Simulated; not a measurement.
**ε₀ against largest Born charge: a fit and a prediction**

Computed values for 6 crystals follow; one value of ε₀ is withheld.

Levels of theory: ε₀: PBE, linear response, mean over directions (which differ by under 30 %); the largest Born charge: PBE, a third of the trace, mean by element.

Spin–orbit coupling is left out unless named.

| crystal | largest Born charge (e) | ε₀ (static) |
|---|---|---|
| 4H-SiC | 2.7 | 10.6 |
| sapphire (α-Al2O3) | 3.0 | 11.0 |
| BaHfO3 (cubic perovskite) | 5.8 | 50.8 |
| CdF2 (fluorite) | 2.5 | 9.81 |
| 4H-ZnS | 2.0 | 9.30 |
| SrCl2 (fluorite) | 2.5 | (withheld) |

### Question
Fit ln(ε₀) = c + k × ln(largest Born charge) by least squares to the 5 complete rows, with the units of the table, and predict the withheld value.

### Answer
Logarithms (x, y): 4H-SiC (0.993, 2.361); sapphire (1.099, 2.398); BaHfO3 (1.758, 3.928); CdF2 (0.916, 2.283); 4H-ZnS (0.693, 2.230). Means: x̄ = 1.092, ȳ = 2.64. Sums of products about the means: Sxx = 0.6436, Sxy = 1.11. Slope k = 1.11/0.6436 = 1.72; intercept c = 2.64 − (1.72) × 1.092 = 0.762; r² = 0.92. For SrCl2, x = 0.916, so y = 0.762 + (1.72) × 0.916 = 2.338 and ε₀ = e^(2.338) = 10.4.

Against the calculation: The calculation gives 8.55, a factor of 1.22 below the estimate. The fitted rows scatter by a factor of 1.27 (standard error of the fit), so this miss is within the scatter, in the logarithm; the row farthest from the line is 4H-ZnS. The slope and the high r² rest mostly on one row, BaHfO3; the other four fitted values lie only between 9.30 and 11.0. Born charges enter the ionic part of ε₀ squared, and in BaHfO3 d–p hybridisation makes that of Hf anomalously large; soft polar modes raise ε₀ too. The line is a summary of these rows, no law.

Where several phases of a formula are at hand, those over 0.1 eV/atom above the lowest were not drawn (by r²SCAN where it compared them, else by the largest value; a layered or molecular lowest phase counts only with a dispersion term); other phases could lie lower still. Crystals of Pb, Bi, Tl or Hg, those whose gap spin–orbit coupling moves by over 0.3 eV, and those of Te, I or Sb with no such test at hand were not drawn. The rows are a sample with a lean to familiar crystals, kept because the fitted rows follow a line with r² over 0.75 in the expected sense, which many samples do not; the withheld row is never an end of the range in Born charge, though it can be one in ε₀. Limits of the draw: gap over 2.8 eV, ε₀ of 8 to 250, no mode under 5 cm⁻¹; for ε, a gap over 0.5 eV at its level, values under 300, no layered crystals; no unfamiliar magnets, and cubic perovskites only if shown or known to be stable. As a rule kept out of such tables: 4f compounds, open-shell compounds run without a Hubbard term, cells found unstable in the tests at hand, cells close to a higher symmetry, and runs set to a pressure or over 12 % in volume from the crystal's fullest run.
